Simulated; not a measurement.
SiO2 (space group I-42d)

```xyz
6
Lattice="-2.4729 2.4729 3.6569 2.4729 -2.4729 3.6569 2.4729 2.4729 -3.6569" Properties=species:S:1:pos:R:3 pbc="T T T"
Si     0.0000     0.0000     0.0000
Si     0.0000     2.4729     1.8285
O      0.4856     1.2365     0.9142
O     -1.2365     1.9873     2.7427
O     -0.4856     3.7094     0.9142
O      1.2365     2.9586     2.7427
```

E(V) scan at fixed shape, V₀ the volume above. The atoms relax within the cell's symmetry.

Level of theory: r2SCAN (plane waves to 500 eV, PAW, scalar-relativistic). k mesh 9×9×9 (Γ-centred), Fermi-Dirac smearing 0.05 eV. E stands for the smeared free energy. Stress and pressure are positive under compression. With the shape held, the modulus is that of even scaling; a crystal free to change shape is softer. SiO2 was relaxed with its symmetry unable to fall. This structure of SiO2 comes from the Materials Project and wasn't matched to a measured cell, so whether it has been observed is unchecked. The zero of ΔE is the relaxed starting cell.

```
V (Å³/atom)  ΔE (meV/atom)
-----------  -------------
13.418            withheld
13.791                 8.1
14.163                 3.5
14.536                 0.8
14.909                 0.0
15.282                 0.8
15.654                 3.1
16.027                 6.8
16.400                11.8
```

Question: Fit a third-order Birch-Murnaghan form (E₀, V₀, B₀, B₀′ free) to the given rows and predict ΔE at V = 13.418.

Answer: Least squares on the 8 given rows: ΔE = E₀ + (9V₀B₀/16)·y²·[2 + (B₀′ − 4)y], y = (V₀/V)^(2/3) − 1, with V₀ = 14.908 Å³/atom, B₀ = 28.43 GPa (160.2 GPa = 1 eV/Å³; the term in eV is multiplied by 1000), B₀′ = 2.51, E₀ = -0.02 meV/atom; root-mean-square residual 0.02 meV/atom. At 13.418 the fit gives 14.9 meV/atom; the calculation gives 14.8 meV/atom, so the two agree within the rounding of the rows. For the pressure the fit gives 3.40 GPa against the computed 3.47 GPa.

(A scan under strain: stresses follow from slopes of the energy per volume, elastic moduli from its curvatures.)
